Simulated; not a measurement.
TiPbO3:
```cif
data_O3PbTi
_chemical_formula_sum 'Ti1 Pb1 O3'
_space_group_name_H-M_alt 'P 1'
_space_group_IT_number 1
_cell_length_a 3.84271
_cell_length_b 3.84271
_cell_length_c 4.48549
_cell_angle_alpha 90.000
_cell_angle_beta 90.000
_cell_angle_gamma 90.000
loop_
_space_group_symop_operation_xyz
  'x, y, z'
loop_
_atom_site_label
_atom_site_type_symbol
_atom_site_fract_x
_atom_site_fract_y
_atom_site_fract_z
_atom_site_occupancy
Ti1 Ti 0.50000 0.50000 0.59188 1
Pb1 Pb 0.00000 0.00000 0.14038 1
O1 O 0.00000 0.50000 0.48894 1
O2 O 0.50000 0.00000 0.48894 1
O3 O 0.50000 0.50000 0.98006 1
```

Relaxed with r²SCAN.

Task: Which orbitals make up the states near the band edges in plane-wave PAW r²SCAN?

Result: Top 1 eV of the valence band: O 2p 71 %, Pb 6s 19 %. Bottom 1 eV of the conduction band: Ti 3d 86 %, O 2p 8 %. Projections are on Löwdin-orthogonalised atomic valence shells; empty p or d shells of many metals are not among them.

Task: Tabulate the density of states.

Result: States/eV per cell of 5 atoms, in 0.25 eV bins, energy from the valence-band maximum.

| E (eV) | total | O 2p | Ti 3d | Pb 6p |
|---|---|---|---|---|
| -7.86 | 0.05 | 0.02 | 0.00 | 0.00 |
| -7.61 | 2.19 | 0.69 | 0.15 | 0.03 |
| -7.36 | 4.37 | 1.34 | 0.22 | 0.06 |
| -7.11 | 0.95 | 0.26 | 0.02 | 0.00 |
| -6.86 | 0.37 | 0.10 | 0.01 | 0.00 |
| -6.61 | 0.07 | 0.02 | 0.00 | 0.00 |
| -6.36 | 0.00 | 0.00 | 0.00 | 0.00 |
| -6.11 | 0.00 | 0.00 | 0.00 | 0.00 |
| -5.86 | 0.00 | 0.00 | 0.00 | 0.00 |
| -5.61 | 0.00 | 0.00 | 0.00 | 0.00 |
| -5.36 | 0.00 | 0.00 | 0.00 | 0.00 |
| -5.11 | 0.95 | 0.64 | 0.14 | 0.13 |
| -4.86 | 4.65 | 3.29 | 0.72 | 0.39 |
| -4.61 | 4.01 | 2.86 | 0.64 | 0.32 |
| -4.36 | 4.19 | 3.04 | 0.69 | 0.31 |
| -4.11 | 4.67 | 3.46 | 0.71 | 0.35 |
| -3.86 | 4.18 | 3.06 | 0.67 | 0.27 |
| -3.61 | 4.12 | 2.99 | 0.68 | 0.22 |
| -3.36 | 3.55 | 2.64 | 0.51 | 0.18 |
| -3.11 | 3.01 | 2.32 | 0.39 | 0.12 |
| -2.86 | 5.17 | 4.18 | 0.56 | 0.16 |
| -2.61 | 4.23 | 3.46 | 0.39 | 0.10 |
| -2.36 | 5.34 | 4.52 | 0.38 | 0.09 |
| -2.11 | 5.70 | 4.97 | 0.32 | 0.09 |
| -1.86 | 3.40 | 3.00 | 0.17 | 0.07 |
| -1.61 | 4.94 | 4.38 | 0.18 | 0.12 |
| -1.36 | 2.95 | 2.53 | 0.09 | 0.09 |
| -1.11 | 2.86 | 2.13 | 0.12 | 0.12 |
| -0.86 | 2.73 | 1.98 | 0.11 | 0.12 |
| -0.61 | 0.91 | 0.65 | 0.03 | 0.04 |
| -0.36 | 0.34 | 0.22 | 0.01 | 0.02 |
| -0.11 | 0.10 | 0.06 | 0.00 | 0.01 |
| 0.14 | 0.00 | 0.00 | 0.00 | 0.00 |
| 0.39 | 0.00 | 0.00 | 0.00 | 0.00 |
| 0.64 | 0.00 | 0.00 | 0.00 | 0.00 |
| 0.89 | 0.00 | 0.00 | 0.00 | 0.00 |
| 1.14 | 0.00 | 0.00 | 0.00 | 0.00 |
| 1.39 | 0.00 | 0.00 | 0.00 | 0.00 |
| 1.64 | 0.00 | 0.00 | 0.00 | 0.00 |
| 1.89 | 0.00 | 0.00 | 0.00 | 0.00 |
| 2.14 | 0.10 | 0.00 | 0.10 | 0.00 |
| 2.39 | 0.56 | 0.02 | 0.53 | 0.01 |
| 2.64 | 0.78 | 0.06 | 0.70 | 0.02 |
| 2.89 | 1.14 | 0.11 | 0.96 | 0.07 |
| 3.14 | 3.11 | 0.32 | 2.47 | 0.23 |
| 3.39 | 7.92 | 0.84 | 6.09 | 0.71 |
| 3.64 | 5.81 | 0.85 | 4.32 | 0.42 |
| 3.89 | 3.76 | 0.67 | 2.71 | 0.25 |
| 4.14 | 1.82 | 0.33 | 1.13 | 0.23 |
| 4.39 | 1.07 | 0.15 | 0.43 | 0.33 |
| 4.64 | 1.57 | 0.23 | 0.57 | 0.53 |
| 4.89 | 2.82 | 0.43 | 1.09 | 0.89 |
| 5.14 | 3.37 | 0.60 | 1.47 | 0.90 |
| 5.39 | 2.95 | 0.58 | 1.27 | 0.78 |
| 5.64 | 2.19 | 0.48 | 0.78 | 0.71 |
| 5.89 | 3.85 | 0.89 | 1.46 | 1.17 |
| 6.14 | 4.39 | 0.98 | 1.26 | 1.82 |
| 6.39 | 3.07 | 0.69 | 0.93 | 1.21 |
| 6.64 | 3.80 | 0.75 | 0.80 | 1.91 |
| 6.89 | 4.11 | 0.81 | 0.67 | 2.42 |

Space group P4mm. Its axis ratio c/a = 1.17 departs by over 6 % from that of the usual cell of this phase: another minimum, or an error of the functional. Symmetry was held in the r²SCAN relaxation; phonons on a q-mesh show no instability. The run is not spin-polarised. Scalar-relativistic: spin–orbit coupling is off unless named, which matters more the heavier the elements.

Potentials: the earlier of the program's two PAW sets.
